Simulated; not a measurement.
SnS (zinc blende)

```
CELL_PARAMETERS angstrom
      0.00000     3.20812     3.20812
      3.20812     0.00000     3.20812
      3.20812     3.20812     0.00000
ATOMIC_POSITIONS crystal
  Sn 0.00000 0.00000 0.00000
  S  0.25000 0.25000 0.25000
```

Two coordinates are scanned: the volume, and the ratio of the stretch along z (the conventional c axis) to the stretch across it. Atoms keep their fractional coordinates.

Computed with PBEsol (plane waves to 420 eV, PAW, scalar-relativistic). k mesh 13×13×13 (Γ-centred), Fermi-Dirac smearing 0.05 eV. Compression counts positive. With partly filled bands, the response to shear is sensitive to the k mesh, so small differences along c/a are uncertain. At this level the bands of SnS touch or barely overlap. SnS was relaxed with its symmetry unable to fall. This structure of SnS comes from the Materials Project and wasn't matched to a measured cell, so whether it has been observed is unchecked; the measured ambient cells at hand have space group No. 62.

Task: Estimate the σzz (GPa) for all points of the grid V/V₀ = 0.920, 0.960, 1.000, 1.040, 1.080 by (c/a)/(c/a)₀ = 0.960, 0.980, 1.000, 1.020, 1.040.

Result: σzz (GPa), with V/V₀ across and (c/a)/(c/a)₀ down:

```
(c/a)/(c/a)₀ \ V/V₀  0.920  0.960  1.000  1.040  1.080
-------------------  -----  -----  -----  -----  -----
0.960                  2.8    1.2   -0.2   -1.4   -2.4
0.980                  3.1    1.4   -0.1   -1.4   -2.5
1.000                  3.4    1.6    0.0   -1.4   -2.5
1.020                  3.6    1.7    0.0   -1.4   -2.6
1.040                  3.8    1.8    0.0   -1.5   -2.7
```

(Under strain, the slope of the energy per volume gives the stress and its curvature an elastic modulus.)
